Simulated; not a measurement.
Property card for AlMo2N

AlMo2N:
```
AlMo2N
1.0
    2.83086     0.00000     0.00000
   -1.41543     2.45160     0.00000
    0.00000     0.00000    14.65627
Al Mo N
2 4 2
Direct
  0.33333   0.66667   0.75000
  0.66667   0.33333   0.25000
  0.33333   0.66667   0.09622
  0.66667   0.33333   0.59622
  0.66667   0.33333   0.90378
  0.33333   0.66667   0.40378
  0.00000   0.00000   0.00000
  0.00000   0.00000   0.50000
```

Space group P6_3/mmc (No. 194); conventional cell a = b = 2.831 Å, c = 14.656 Å, α = β = 90.00°, γ = 120.00°.

Method: DFT-r²SCAN with PAW potentials. The cell and atoms are relaxed at this level. Other levels are named where they apply.

Cell and energy:

```yaml
volume_per_atom: 12.71 Å³
density: 7.60 g/cm³
Formation energy from the elements (no fitted shifts): -0.27 eV/atom
```

Electronic structure:

```yaml
electronic_character: metallic (no gap)
Density of states at the Fermi level: 0.64 states/eV per atom (mean over ±0.08 eV)
Gap with spin–orbit coupling: none (metallic)
```

Magnetism:

```yaml
magnetic_order: non-magnetic (starting moments vanished)
```

Mechanics:

```yaml
Bulk modulus (Birch–Murnaghan fit): 242 GPa
Pressure derivative B′: 4.4
Elastic constants (relaxed ions, GPa): C11 = 307, C12 = 260, C13 = 148, C33 = 461, C44 = 60.9
mechanical_stability: stable (all eigenvalues of C positive)
hill_bulk_and_shear_moduli: 243 and 52.0 GPa
Young's modulus: 146 GPa
Poisson's ratio: 0.40
debye_temperature_from_the_elastic_constants: 378 K
```

Charges:

```yaml
bader_charges: Al +0.89, Mo +0.27, N -1.43 e
```

The start of the workflow was typed in or built on a structure type; neither database checked (COD, Materials Project) lists it. Whether it is the stable phase at ambient conditions was not checked. The r²SCAN relaxation kept the symmetry of its start; its stability against distortions is not shown here. The workflow began spin-polarised and lost its moments. As this level gives no gap, shear constants depend on the k-mesh and smearing (Fermi–Dirac, 0.1 eV here). On the denser mesh and wider smearing of the elastic run this cell carries a stress of 0.6 GPa. The references are the lowest solids computed at this level, not always the standard phases (solids in place of the gases). Spin–orbit coupling is left out wherever it is not named.

Potentials: the earlier of the program's two PAW sets. The files were generated under PBE; for other functionals the program regenerates the frozen cores, and for LDA and PBEsol the local potential too.
